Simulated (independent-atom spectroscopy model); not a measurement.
Neutron scattering length density of LiMgVO₄

Material: LiMgVO₄, density 3.211 g/cm³ (from a cell in the Crystallography Open Database). Calculated from tabulated bound coherent scattering lengths (real part) and cross sections, with absorption scaled as 1/v; nuclear scattering only.

Wavelength 1.54 Å.

- Scattering length density: 3.47 × 10⁻⁶ Å⁻²
- Critical q: 0.0132 Å⁻¹
- Absorption coefficient: 0.857 cm⁻¹
- Incoherent coefficient: 0.0804 cm⁻¹
- N × coherent cross section (no crystal structure): 0.278 cm⁻¹
- 1/e length, absorption and incoherent: 10.7 mm
- X-ray scattering length density at Cu Kα (rₑNΣf₁, Henke): 26.3 × 10⁻⁶ Å⁻²
